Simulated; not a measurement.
Input:

Input:
```yaml
crystal:
  lattice:
    - [4.5667, 0.0, 0.0]
    - [0.0, 4.5667, 0.0]
    - [0.0, 0.0, 4.5667]
  atoms:
    - { symbol: Cs, position: [0.0, 0.0, 0.0] }
    - { symbol: I, position: [0.5, 0.5, 0.5] }
kpoints:
  mp_grid: { grid: [5, 5, 5] }
basis: { xc_grid: 2 }
hamiltonian:
  xc: pbesol
  pseudopotentials: { kind: paw }
scf:
  occupations: { method: gaussian, width: 0.05 }
relax:
  f_tol: 0.02
  max_steps: 150
  cell: {}
output: { eigenvalues: true }
```

Output (shortened):

```
Pseudopotential: Cs, paw, valence charge 9
Pseudopotential: I, paw, valence charge 17
Functional definition: PBEsol
Crystal: 2 atoms, lattice volume = 95.237 Å³
Basis set: ecut = 420 eV, 1863 PW (Γ), exchange–correlation on 64×64×64 points (8 copies of the dense FFT grid, shifted against one another)
Bands: 17, of which v1, the nominal top of the filled ones, is band 13 counted from 1 (12 counted from 0)
Symmetry: 48 space group operations
Space group: Pm-3m (ITA 221), of the structure as read, at distance tolerance 4.6e-5 Å
k-points: 10 of 125
SCF iter   1: F=—  HF=-13021.165923 eV  |F-HF|=—  |Δ(HF+E_count)|=         —  Δρ=1.60e-3  dr2=2.95e-3  ethr=1.77e-3  ⟨swp⟩=8.4  Hψ=985  notcnv=0
preconditioner: auto → Resta (q_TF=auto, 2.197 Å⁻¹)
SCF iter   2: F=—  HF=-13021.166526 eV  |F-HF|=—  |Δ(HF+E_count)|=   6.04e-4  Δρ=8.56e-4  dr2=7.80e-4  ethr=1.14e-5  ⟨swp⟩=2.6  Hψ=395  notcnv=0
SCF iter   3: F=—  HF=-13021.166967 eV  |F-HF|=—  |Δ(HF+E_count)|=   4.40e-4  Δρ=1.98e-4  dr2=4.08e-5  ethr=3.00e-6  ⟨swp⟩=2.0  Hψ=240  notcnv=0
SCF iter   4: F=—  HF=-13021.167022 eV  |F-HF|=—  |Δ(HF+E_count)|=   5.55e-5  Δρ=2.57e-5  dr2=6.48e-7  ethr=1.57e-7  ⟨swp⟩=2.0  Hψ=242  notcnv=0
iter 5 did not close the SCF: its close was put off for the readings that it lacked (scf_convergence_deferred on its scf_iter line)
SCF iter   5: F=-13021.167024 eV  HF=-13021.167024 eV  |F-HF|=5.97e-8  |Δ(HF+E_count)|=   1.65e-6  Δρ=6.28e-6  dr2=3.69e-8  ethr=2.49e-9  ⟨swp⟩=2.8  Hψ=294  notcnv=0
SCF iter   6: F=-13021.167024 eV  HF=-13021.167024 eV  |F-HF|=7.57e-10  |Δ(HF+E_count)|=   7.48e-8  Δρ=1.08e-6  dr2=1.51e-9  ethr=1.42e-10  ⟨swp⟩=4.8  Hψ=848  notcnv=0
SCF 1 converged in 6 iterations: F = -13021.167024 eV  dr2 = 1.51e-9
relax step   1: F+E_penalty+E_count = -13021.16702397 eV  Δ(F+E_penalty+E_count) = +0.000e0 eV  max|allowed force component| = 0.0 eV/Å  Δτ_max = 0.0000 Å  P = -0.452 GPa  Ω = 95.237 Å³  (6 SCF iters, dr2 threshold 1.00e-7 eV, accepted)
Crystal: 2 atoms, lattice volume = 94.027 Å³
Basis set: ecut = 420 eV, 1839 PW (Γ), exchange–correlation on 64×64×64 points (8 copies of the dense FFT grid, shifted against one another)
iter 1 solved again at ethr=1.04e-6 eV; its pass at ethr=3.10e-3 eV (dr2=2.69e-4 eV) is discarded
SCF iter   1: F=—  HF=-13021.170137 eV  |F-HF|=—  |Δ(HF+E_count)|=         —  Δρ=3.55e-4  dr2=3.55e-4  ethr=1.04e-6  ⟨swp⟩=2.9  Hψ=1170  notcnv=0
preconditioner: auto → Resta (q_TF=auto, 2.202 Å⁻¹)
SCF iter   2: F=—  HF=-13021.170015 eV  |F-HF|=—  |Δ(HF+E_count)|=   1.22e-4  Δρ=1.40e-4  dr2=5.58e-5  ethr=1.04e-6  ⟨swp⟩=2.0  Hψ=204  notcnv=0
SCF iter   3: F=—  HF=-13021.169995 eV  |F-HF|=—  |Δ(HF+E_count)|=   2.03e-5  Δρ=4.38e-5  dr2=2.95e-6  ethr=2.15e-7  ⟨swp⟩=2.5  Hψ=240  notcnv=0
SCF iter   4: F=—  HF=-13021.169995 eV  |F-HF|=—  |Δ(HF+E_count)|=   3.20e-7  Δρ=1.68e-5  dr2=3.86e-7  ethr=1.13e-8  ⟨swp⟩=2.8  Hψ=284  notcnv=0
SCF iter   5: F=-13021.169995 eV  HF=-13021.169995 eV  |F-HF|=7.45e-9  |Δ(HF+E_count)|=  9.50e-10  Δρ=2.43e-6  dr2=4.77e-9  ethr=7.69e-10  ⟨swp⟩=6.8  Hψ=813  notcnv=0
SCF 2 converged in 5 iterations: F = -13021.169995 eV  dr2 = 4.77e-9
relax step   2: F+E_penalty+E_count = -13021.16999462 eV  Δ(F+E_penalty+E_count) = -2.971e-3 eV  max|allowed force component| = 0.0 eV/Å  Δτ_max = 0.0000 Å  P = -0.315 GPa  Ω = 94.027 Å³  energy of the carried Pulay correction = +6.701e-5 eV  (5 SCF iters, …
Crystal: 2 atoms, lattice volume = 91.353 Å³
Basis set: ecut = 420 eV, 1791 PW (Γ), exchange–correlation on 64×64×64 points (8 copies of the dense FFT grid, shifted against one another)
iter 1 solved again at ethr=6.35e-6 eV; its pass at ethr=3.10e-3 eV (dr2=1.65e-3 eV) is discarded
SCF iter   1: F=—  HF=-13021.173282 eV  |F-HF|=—  |Δ(HF+E_count)|=         —  Δρ=7.90e-4  dr2=1.69e-3  ethr=6.35e-6  ⟨swp⟩=2.2  Hψ=1267  notcnv=0
preconditioner: auto → Resta (q_TF=auto, 2.213 Å⁻¹)
SCF iter   2: F=—  HF=-13021.172703 eV  |F-HF|=—  |Δ(HF+E_count)|=   5.79e-4  Δρ=3.17e-4  dr2=2.79e-4  ethr=6.35e-6  ⟨swp⟩=2.0  Hψ=197  notcnv=0
SCF iter   3: F=—  HF=-13021.172596 eV  |F-HF|=—  |Δ(HF+E_count)|=   1.07e-4  Δρ=9.52e-5  dr2=1.24e-5  ethr=1.07e-6  ⟨swp⟩=2.1  Hψ=209  notcnv=0
SCF iter   4: F=—  HF=-13021.172601 eV  |F-HF|=—  |Δ(HF+E_count)|=   5.07e-6  Δρ=2.95e-5  dr2=1.09e-6  ethr=4.76e-8  ⟨swp⟩=2.2  Hψ=230  notcnv=0
SCF iter   5: F=-13021.172601 eV  HF=-13021.172601 eV  |F-HF|=2.25e-8  |Δ(HF+E_count)|=   1.16e-7  Δρ=3.88e-6  dr2=1.12e-8  ethr=7.69e-10  ⟨swp⟩=7.5  Hψ=851  notcnv=0
SCF 3 converged in 5 iterations: F = -13021.172601 eV  dr2 = 1.12e-8
relax step   3: F+E_penalty+E_count = -13021.17260125 eV  Δ(F+E_penalty+E_count) = -2.607e-3 eV  max|allowed force component| = 0.0 eV/Å  Δτ_max = 0.0000 Å  P = +0.031 GPa  Ω = 91.353 Å³  energy of the carried Pulay correction = +2.181e-4 eV  (5 SCF iters, …
Crystal: 2 atoms, lattice volume = 91.353 Å³
iter 1 solved again at ethr=1.87e-6 eV; its pass at ethr=3.10e-3 eV (dr2=4.87e-4 eV) is discarded
SCF iter   1: F=—  HF=-13021.172359 eV  |F-HF|=—  |Δ(HF+E_count)|=         —  Δρ=2.26e-5  dr2=9.26e-8  ethr=1.87e-6  ⟨swp⟩=2.8  Hψ=1383  notcnv=0
preconditioner: auto → Resta (q_TF=auto, 2.213 Å⁻¹)
SCF iter   2: F=—  HF=-13021.172365 eV  |F-HF|=—  |Δ(HF+E_count)|=   6.16e-6  Δρ=1.08e-5  dr2=2.56e-8  ethr=3.56e-10  ⟨swp⟩=3.0  Hψ=373  notcnv=0
SCF iter   3: F=—  HF=-13021.172365 eV  |F-HF|=—  |Δ(HF+E_count)|=   2.56e-8  Δρ=2.24e-6  dr2=1.95e-9  ethr=9.85e-11  ⟨swp⟩=2.2  Hψ=258  notcnv=0
SCF iter   4: F=—  HF=-13021.172365 eV  |F-HF|=—  |Δ(HF+E_count)|=   2.02e-9  Δρ=5.66e-7  dr2=3.29e-10  ethr=7.51e-12  ⟨swp⟩=2.2  Hψ=214  notcnv=0
SCF iter   5: F=-13021.172365 eV  HF=-13021.172365 eV  |F-HF|=1.09e-11  |Δ(HF+E_count)|=  2.22e-10  Δρ=9.34e-8  dr2=8.09e-12  ethr=1.00e-12  ⟨swp⟩=6.3  Hψ=1022  notcnv=0
SCF 4 converged in 5 iterations: F = -13021.172365 eV  dr2 = 8.09e-12
relax step   4: F+E_penalty+E_count = -13021.17236540 eV  Δ(F+E_penalty+E_count) = +2.359e-4 eV  max|allowed force component| = 0.0 eV/Å  Δτ_max = 0.0000 Å  P = +0.032 GPa  Ω = 91.353 Å³  stress off target by 3.22e-2 GPa  SCF on the basis re-selected at this …
basis re-selected at this cell: Δ(F+E_penalty+E_count) = +2.359e-4 eV, ΔP = +0.001 GPa vs the last step
the relaxation is at rest under the 48 symmetry operations that the run kept from its start: a minimum is not shown …
SCF converged after 5 iterations
Stability not checked: this state was not tested for a lower state beside it, because too few of the mixer's solves of this state at the end of the SCF gave a …
Free energy (F): -13021.172365 eV
Harris-Foulkes:  -13021.172365 eV  (|F-HF|=1.09e-11)
Internal energy: -13021.172365 eV  (E = F + TS)
E sigma→0 (E₀):  -13021.172365 eV
Fermi energy:    6.152048 eV
--- Per-component energies (eV) ---
  E_band       = -427.298901
  E_kinetic    = 332.301387
  E_local      = -2403.208038  (includes V_loc(G=0)·N_el)
  E_nonlocal   = -57.068815
  E_hartree    = 1198.100148
  E_xc         = -300.508262
  E_vxc        = -255.463430  (∫ρ·V_xc dr)
  E_paw        = -9720.816241  (= ΣΔE_a)
  E_vpaw       = -440.060345  (= ΣTr[D̂ρ^β])
  E_aug_tail   = 0.000011  (compensation charges beyond the density's cutoff)
  E_ewald      = -2070.528858
  E_core_change = 0.556302  (= ΣΔE_core)
  E_smearing   =  0.000000  (= −TS)
  E_closure    = 0.000000  (closes the sum)
  Σ components = -13021.172365   (vs F -13021.172365, Δ=0.00e0)
  [band-id]    e_kinetic+e_local+e_nonlocal+2·e_hartree+e_vxc+e_vpaw+e_augmentation_tail = -427.298935   (vs E_band -427.298901, Δ=-3.32e-5)
--- Forces (eV/Å), atoms counted from 1 ---
  atom   1  Cs     0.00000000     0.00000000     0.00000000
  atom   2  I      0.00000000     0.00000000     0.00000000
  max |Σ_I F_I| component: 0.0 eV/Å
--- Stress (GPa, compression-positive) ---
        0.032161       0.000000       0.000000
        0.000000       0.032161       0.000000
        0.000000       0.000000       0.032161
  P = ⅓ Tr σ = 0.0322 GPa (0.322 kbar)
--- Band table (eV; the first three rows and the last of 10) ---
  k-point 0: bands = ["-38.6505", "-38.6505", "-38.6505", "-38.6489", "-38.6489", "-16.0457", "-6.5097", "-2.7208", "-2.7208", "-2.7208", "4.1714", "4.1714", "4.1714", "8.1026", "8.2783", "8.2783", "12.1068"]
  k-point 1: bands = ["-38.6505", "-38.6505", "-38.6505", "-38.6489", "-38.6488", "-16.0351", "-6.5159", "-2.7813", "-2.6942", "-2.6942", "3.4796", "4.1087", "4.1087", "8.5241", "8.8839", "9.2444", "11.9763"]
  k-point 2: bands = ["-38.6506", "-38.6506", "-38.6505", "-38.6489", "-38.6487", "-16.0180", "-6.5300", "-2.8574", "-2.6501", "-2.6501", "2.6732", "4.0032", "4.0032", "9.1588", "10.3925", "10.8279", "11.1715"]
  k-point 9: bands = ["-38.6506", "-38.6506", "-38.6506", "-38.6486", "-38.6486", "-15.9699", "-6.2395", "-3.0048", "-2.9901", "-2.9901", "2.9532", "2.9532", "3.1060", "10.3485", "10.9989", "10.9989", "12.1202"]
--- Relaxed structure (3 steps of the walk, 3 accepted, 1 SCFs on fresh bases) ---
  F+E_penalty+E_count = -13021.17236540 eV   max|allowed force component| = 0.0 eV/Å   (the final SCF, on the basis selected at the relaxed cell)
  cell:  # Å, volume = 91.3534 Å³
    - [4.503755739930848, 0.0, 0.0]
    - [0.0, 4.503755739930848, 0.0]
    - [0.0, 0.0, 4.503755739930848]
  atoms:
    - { symbol: Cs, position: [0.0, 0.0, 0.0] }
    - { symbol: I, position: [0.5, 0.5, 0.5] }
```

Cost: around 4 core-seconds (rough) on shared cores.

The cell was relaxed with PBEsol under the symmetry of its start. Scalar-relativistic: spin–orbit coupling is off unless named, which matters more the heavier the elements.

Potentials: the later of the program's two PAW sets.

The program is a plane-wave DFT code.
